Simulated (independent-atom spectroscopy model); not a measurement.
# Neutron scattering length density of YbGa₃Cu

Material: YbGa₃Cu, density 7.827 g/cm³ (from a cell in the Crystallography Open Database). Computed from tabulated neutron scattering lengths and cross sections; absorption goes as the wavelength, and magnetic scattering is left out.

Wavelength 1.54 Å.

```
Scattering length density                                : 4.44 × 10⁻⁶ Å⁻²
Critical q                                               : 0.0149 Å⁻¹
Absorption coefficient                                   : 0.424 cm⁻¹
Incoherent coefficient                                   : 0.0532 cm⁻¹
N × coherent cross section (no crystal structure)        : 0.496 cm⁻¹
1/e length, absorption and incoherent                    : 20.9 mm
X-ray scattering length density at Cu Kα (rₑNΣf₁, Henke) : 53.3 × 10⁻⁶ Å⁻²
```
